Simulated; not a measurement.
SrI$_{2}$:
```
CELL_PARAMETERS angstrom
     12.47628     0.00000     0.00000
      0.00000     4.97760     0.00000
      0.00000     0.00000     8.48165
ATOMIC_POSITIONS crystal
  Sr 0.16977 0.25000 0.12923
  Sr 0.83023 0.75000 0.87077
  Sr 0.33023 0.75000 0.62923
  Sr 0.66977 0.25000 0.37077
  I  0.39291 0.25000 0.37389
  I  0.60709 0.75000 0.62611
  I  0.10709 0.75000 0.87389
  I  0.89291 0.25000 0.12611
  I  0.37666 0.25000 0.87867
  I  0.62334 0.75000 0.12133
  I  0.12334 0.75000 0.37867
  I  0.87666 0.25000 0.62133
```

Relaxed with r²SCAN.

Task: Give charges and volumes of the independent atoms from Bader basins, r²SCAN in a plane-wave PAW code.

Result: 

| atom | Bader charge (e) | Bader volume (Å³) |
|---|---|---|
| Sr1 | +1.57 | 21.1 |
| I5 | -0.79 | 52.1 |
| I9 | -0.78 | 55.0 |

Summed over all atoms, these volumes fall slightly short of the cell volume of 526.7 Å³, so part of the cell is counted in no atom's volume.

Space group Pnma. The first step of the workflow began from a Materials Project structure, measured or hypothetical; the Crystallography Open Database files this formula in space group No. 62, but the cells were not matched. Its standing as an ambient phase is unchecked. Symmetry was held in the r²SCAN relaxation; its stability against distortions is not shown here. Spin–orbit coupling is left out wherever it is not named.

Potentials: the later of the program's two PAW sets.
